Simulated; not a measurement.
Input:

NaGa$_{4}$:
```
CELL_PARAMETERS angstrom
     -2.13732     2.13732     5.66880
      2.13732    -2.13732     5.66880
      2.13732     2.13732    -5.66880
ATOMIC_POSITIONS crystal
  Na 0.00000 0.00000 0.00000
  Ga 0.75000 0.25000 0.50000
  Ga 0.25000 0.75000 0.50000
  Ga 0.38936 0.38936 0.00000
  Ga 0.61064 0.61064 0.00000
```

This is the PBE-relaxed structure.

### Question
All from plane-wave PAW PBE, unless another level is named. Estimate the formation energy from the elements (no fitted shifts).

### Answer
-0.15 eV/atom.

### Question
Give the density of states at the Fermi level.

### Answer
0.20 states/eV per atom (mean over ±0.08 eV).

Space group I4/mmm. The first step of the workflow began from a Materials Project structure, measured or hypothetical; the Crystallography Open Database files this formula in space group No. 139, but the cells were not matched. Its standing as an ambient phase is unchecked. The cell was relaxed with PBE under the symmetry of its start; its stability against distortions is not shown here. The references are the lowest solids computed at this level, not always the standard phases. Scalar-relativistic: spin–orbit coupling is off unless named, which matters more the heavier the elements.

Potentials: the later of the program's two PAW sets.
